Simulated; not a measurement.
CoC:
```
CoC
1.0
    0.00000     2.11520     2.11520
    2.11520     0.00000     2.11520
    2.11520     2.11520     0.00000
Co C
1 1
Direct
  0.00000   0.00000   0.00000
  0.25000   0.25000   0.25000
```

Relaxed with r²SCAN. Special points in fractions of this cell's reciprocal vectors: Γ (0.000, 0.000, 0.000); X (0.500, 0.000, 0.500); U (0.625, 0.250, 0.625); K (0.375, 0.375, 0.750); L (0.500, 0.500, 0.500); W (0.500, 0.250, 0.750).

**Question.** List the band energies nearest the Fermi level at these points for the unnamed program at the r²SCAN level (PAW).

**Answer.** In eV from the Fermi level; four or five levels below and at most one above (degenerate sets whole), none deeper than 8.9 eV; … stands for higher levels left out; points with the same levels are listed once.

```
k                          below   above
-  -----------------------------  ------
Γ  -5.09 -5.09 -5.09 -2.04 -2.04       …
X        -3.20 -3.20 -2.35 -1.52  0.08 …
U        -3.64 -2.69 -1.78 -0.45  0.62 …
L  -4.63 -4.63 -1.71 -1.71 -0.71       …
W        -3.22 -2.27 -1.87 -0.85  0.21 …
```

Space group F-43m (zinc blende). The start of the workflow was typed in or built on a structure type; neither database checked (COD, Materials Project) lists it. Its standing as an ambient phase is unchecked. Symmetry was held in the r²SCAN relaxation; its stability against distortions is not shown here. The relaxation began spin-polarised and lost its moments, and the bands are without spin polarisation. The volume grew by 60 % from the start of the relaxation, so a magnetic state at the final volume isn't ruled out. Its formation energy is positive at this level, so the cell may be metastable or incomplete.

Potentials: the earlier of the program's two PAW sets. The files were generated under PBE; for other functionals the program regenerates the frozen cores, and for LDA and PBEsol the local potential too.
